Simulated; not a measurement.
**AcP, relaxed from a CuPt-type start to space group Fm-3m (read at 0.02 Å)**

Method: r²SCAN, scalar-relativistic; no spin polarisation; PAW, 600 eV, 10×10×10 k-mesh, Gaussian smearing of 0.05 eV; PAW files: the program's generated set soft_2.

```
Ac P
1.0
     2.23198    1.28864    3.64476
    -2.23198    1.28864    3.64476
     0.00000   -2.57727    3.64476
Ac P
1 1
Direct
  0.50000 0.50000 0.50000
  0.00000 0.00000 0.00000
```

The start was a prototype's sites filled with these elements, not a measured cell.

The cell is relaxed to zero pressure at this level.

Elastic constants come from the stress of slightly strained cells with relaxed atoms, in GPa, Voigt order xx, yy, zz, yz, xz, xy in the Cartesian frame of the vectors above. The crystal is cubic, but these axes aren't its cube axes, so the tensor shows more than three constants.

```
126  37  47 -15   0   0
 37 126  47  15   0   0
 47  47 115   0   0   0
-15  15   0  55   0   0
  0   0   0   0  55 -15
  0   0   0   0 -15  45
```

Q: Is the crystal mechanically stable, and what are its polycrystalline moduli?

A: Stable against homogeneous strain: the smallest eigenvalue of the tensor is 34 GPa. Hill averages: K = 70 GPa, G = 44 GPa, E = 110 GPa, ν = 0.24.

The equation of state, an independent route, gives B0 = 70 GPa, against 70 GPa here.

Spin–orbit coupling, which matters for such heavy elements, is left out.

Wall times with 2 atoms in the input, where recorded: r2SCAN fixed-volume relaxation (5 runs), 66 to 73 s each; r2SCAN single point, 1.9 min; r2SCAN elastic-constant run, 5.6 min. They ran on 2 threads (processor not recorded). The times give a sense of scale, and aren't a controlled comparison. The program was a development build.
